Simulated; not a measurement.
## LuAl₂: reading a single point

```
CELL_PARAMETERS angstrom
4.26578 0.01173 -0.00550
-2.12273 3.68522 -0.00329
-0.00521 -0.00661 4.04676
ATOMIC_POSITIONS crystal
Al 0.35152 0.67034 0.50200
Al 0.67533 0.33415 0.54303
Lu 0.91470 0.97452 0.95716
```

Single point with PBE, no spin polarisation. Cutoff 420 eV, PAW datasets, 5×5×5 (shifted by 0, 0, 0.5 steps) k mesh, fermi-dirac filling (width 0.0567 eV).

Question: What is the formation energy?

Answer: -0.12 eV an atom against the elements' usual phases (free molecules for gases, crystals otherwise, with no correction for O₂ or N₂), so it is bound against them; other compounds may still compete. Relaxing would lower it.

Question: Where is the largest force?

Answer: The largest is on Lu3: 2.61 eV/Å, components (2.02, 0.57, 1.55). It makes 166° with the line to a nearest neighbour, Al1 at 2.78 Å, pointing away from it.

Question: What happens at the Fermi level?

Answer: It is a metal, with about 1.5 states/eV a cell as the mean within 0.25 eV of the Fermi level, mostly Lu d (57 %) and Al p (36 %).

Question: Which element gives electrons and which takes them?

Answer: Bader charges in e: Lu +1.31, Al -0.43 to -0.30. In the mean Lu gives up most and Al takes most. There is one density maximum away from the nuclei.

Question: What does the stress say?

Answer: The pressure is 4.5 GPa (compression positive), so with the atoms held at these fractions the cell would first expand; the forces are large, so a full relaxation may end otherwise. The principal stresses -1.4, 6.2, 8.8 GPa differ, so its shape would change too.

Origin: a cell with some sites substituted, so it need not be a known compound. Caveats: the k mesh is coarse if the cell is a metal; atoms or cell far from equilibrium.

The run behind this (3 atoms in its input) took 36 s (wall time) on 2 threads (processor not recorded). The program was a development build.
